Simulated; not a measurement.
A starting guess for TaTe:

```
CELL_PARAMETERS angstrom
      3.47658     0.00000     0.00000
      0.00000     3.47658     0.00000
      0.00000     0.00000     3.47658
ATOMIC_POSITIONS crystal
  Ta 0.00000 0.00000 0.00000
  Te 0.50000 0.50000 0.50000
```

**Question.** What pressure does r²SCAN (plane waves, PAW) find here?

**Answer.** -8.5 GPa.

**Question.** Cell and atoms are relaxed under the start's symmetry. What changes?

**Answer.** The volume shrinks by 6.2 % and the energy changes by -37 meV/atom; space group Pm-3m. Structure at the end of this first relaxation, on a coarse k-mesh:
```
CELL_PARAMETERS angstrom
      3.40332     0.00000     0.00000
      0.00000     3.40332     0.00000
      0.00000     0.00000     3.40332
ATOMIC_POSITIONS crystal
  Ta 0.00000 0.00000 0.00000
  Te 0.50000 0.50000 0.50000
```

The start of the workflow was typed in or built on a structure type; neither database checked (COD, Materials Project) lists it. Its standing as an ambient phase is unchecked. The r²SCAN relaxation kept the symmetry of its start; its stability against distortions is not shown here. The run is not spin-polarised. Its formation energy is positive at this level, so the cell may be metastable or incomplete. Scalar-relativistic: spin–orbit coupling is off unless named, which matters more the heavier the elements.

Potentials: the earlier of the program's two PAW sets. The files were generated under PBE; for other functionals the program regenerates the frozen cores, and for LDA and PBEsol the local potential too.
